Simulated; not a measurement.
# Is this Ge3Pd stable against decomposition?

All numbers below come from DFT PBE, scalar-relativistic, plane waves, PAW. All cells share a 420 eV cutoff and Γ-centred k meshes spaced at most about 0.3 Å⁻¹ (about 0.25 or finer for metals, 2π included). No spin polarisation.

Formation energies are uncorrected and refer to the elements' standard structures at the same level.

These are static total energies at zero pressure.

The competitors are the elements and 5 reference phases of this chemical system (from databases or known types: Ge8Pd21, GePd, GePd2, GePd3, GePd5), relaxed at the same level; other known phases may be missing.

The candidate was reached from: Ti3Ir type (Pm-3n).

```cif
data_structure
_symmetry_space_group_name_H-M 'P 1'
_symmetry_Int_Tables_number 1
_cell_length_a 5.2424
_cell_length_b 5.2424
_cell_length_c 5.2424
_cell_angle_alpha 90.000
_cell_angle_beta 90.000
_cell_angle_gamma 90.000
_cell_volume 144.08
loop_
_atom_site_label
_atom_site_type_symbol
_atom_site_fract_x
_atom_site_fract_y
_atom_site_fract_z
_atom_site_occupancy
Ge1 Ge 0.50000 0.25000 0.00000 1
Ge2 Ge 0.50000 0.75000 0.00000 1
Ge3 Ge 0.25000 0.00000 0.50000 1
Ge4 Ge 0.75000 0.00000 0.50000 1
Ge5 Ge 0.00000 0.50000 0.25000 1
Ge6 Ge 0.00000 0.50000 0.75000 1
Pd1 Pd 0.50000 0.50000 0.50000 1
Pd2 Pd 0.00000 0.00000 0.00000 1
```

The lowest competing mixture at this composition:

```json
{"phase": "Ge", "space group": "-", "source": "element", "share of atoms": "0.5000", "ΔE_f (eV/atom)": "-0.0032"}
{"phase": "GePd", "space group": "Pnma (No. 62)", "source": "Materials Project", "share of atoms": "0.5000", "ΔE_f (eV/atom)": "-0.456"}
```

The lowest database cell of Ge (-0.0032) lies slightly below the reference, hence the non-zero entry.

Task: What are the hull's energy here, the candidate's formation energy and its margin?

Result: The hull lies at -0.230 eV/atom, the weighted sum of the last column. The candidate has 0.067 eV/atom, which is 0.30 eV/atom above it. The candidate matches no cell in the subsets of the Crystallography Open Database and the Materials Project at hand. The margin is far too high for a likely synthesis. It has the A15 type. It holds Ge–Ge chains (shortest 2.62 Å).
